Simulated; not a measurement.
## CsCl-type CmRu

Level of theory: DFT, PBEsol, scalar-relativistic, collinear spin; plane waves to 420 eV with PAW datasets, Γ-centred 10×10×10 mesh, 0.05 eV Gaussian smearing. The datasets are the program's generated set soft_2.

```xyz
2
Lattice="3.4501 0.0000 0.0000 0.0000 3.4501 0.0000 0.0000 0.0000 3.4501" Properties=species:S:1:pos:R:3 pbc="T T T"
Cm    0.0000    0.0000    0.0000
Ru    1.7250    1.7250    1.7250
```

The cell came from substitution into a structure type; no database entry of this phase was matched, which doesn't show that none exists.

Magnetic state: ferromagnetic, site spin moments Cm 6.61; Ru -0.29 μB.

At this volume the pressure is -7.7 GPa, so the search was stopped short, and this level's equilibrium lies at a smaller volume.

Path: Γ–X–M–Γ–R–X | R–M, with Γ = (0.000, 0.000, 0.000), X = (0.000, 0.500, 0.000), M = (0.500, 0.500, 0.000), R = (0.500, 0.500, 0.500) in reciprocal vectors of the calculation's cell.

Bands as a text map, energy in eV from the Fermi level (dashes), each leg drawn with the same width, + spin up, o spin down, # both:
```
  1.71 |ooooo   + oooo oooooooo oo#   oo o+    ooo   
  1.50 |oooo#o   oooooooo  oooooooooooooo#  ooooooooo
  1.29 |   oo ooo++     oooo    oo    + + oo         
  1.07 |     #     +###o           o o +      o++####
  0.86 |             o +           #o#+   + oo+ oo   
  0.64 |      oo#  oo               ++ oo oo++##     
  0.43 |      ++ oo  ++o+            ooo o + o ++++++
  0.21 |     + ++ #   o+  +         o  +#  +ooooooooo
  0.00 |----+--+----+o-o-+-+---+-----o+--+++--o------
 -0.21 |   + ++ ++      #+         o     o    +      
 -0.43 |  +++    # +o     + + + +   o#+  ++ oo       
 -0.64 | ++    ++++     oo ++      # +o++  + o       
 -0.86 |#ooooo#oo  o    + o#####+ #+ o oo+#o +       
 -1.07 |   ooooooo +     ##o   o #  ####+ooo##       
 -1.29 |     +   oo +    +o     o++#  # oo   +#      
 -1.50 |         ooo+  +#o+     +o   #  ++    +o     
 -1.71 |    + o##+++#++#o++      +## +++  ##   ##++++
 -1.93 |+++++#+  ++++###++++++++ #++++##+#+ +++#+####
 -2.14 |++++#  o +++++++++#+++++#+#+++++#+ o++++#++++
 -2.36 |   +++++#++++++++++    + #+++++#+##++++ +++++
 -2.57 |   o+ o#oo        +     ++    ++####   +oo   
 -2.79 |   + o    o      ooo   o+ +    +             
 -3.00 |  o o  ++  o    o  #   +o+      ++++    +#o  
 -3.21 | o#o o+ +++ oooo#++ o o          ++       +oo
 -3.43 |o#++++++   +#  # o ++o+            +     +o  
 -3.64 |++          +## +    +  +                 +##
 -3.86 |    o+       +++ +o                        ++
 -4.07 |                                             
        Γ      X      M      Γ      R      XR       M
```

Question: By these bands, is it a metal or an insulator, and if it has a gap, where are the band edges on this path?

Answer: A metal: bands cross the Fermi level.

Without a U the 5f levels of Cm lie too near the Fermi level, so their share of the states there, and what hangs on it, is overstated. Spin–orbit coupling, which matters for such heavy elements, is left out. The run wasn't fully tested for a lower electronic state. Site moments are of spin, integrated over atomic spheres. No antiparallel order was tried.

The run behind this (2 atoms in its input, 2 SCF iterations) took 6.9 s of wall time on 4 threads (processor not recorded). The program was a development build.
